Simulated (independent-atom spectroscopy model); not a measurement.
## Electron backscattering and penetration of SrTiO₃

Material: SrTiO₃, density 5.12 g/cm³ (nominal value). Monte Carlo simulation with 6000 electron tracks, free-atom Dirac elastic cross sections and the Joy-Luo stopping power; no straggling, secondaries or channelling.

Beam tilt 45° from the normal.

```
beam (keV)  backscatter coefficient  mean exit energy / beam energy  depth holding 99 % of tracks (nm)  median deposition depth (nm)  radius holding 90 % of exits (nm)
        10                     0.36                            0.71                                530                           150                                330
        25                     0.37                            0.72                               2400                           710                               1500
        50                     0.37                            0.72                               8000                          2300                               5000
```

Run: 2.8 s of CPU time on 1 thread of Intel(R) Xeon(R) Processor @ 2.60GHz (shared host), peak memory 0.87 GiB.
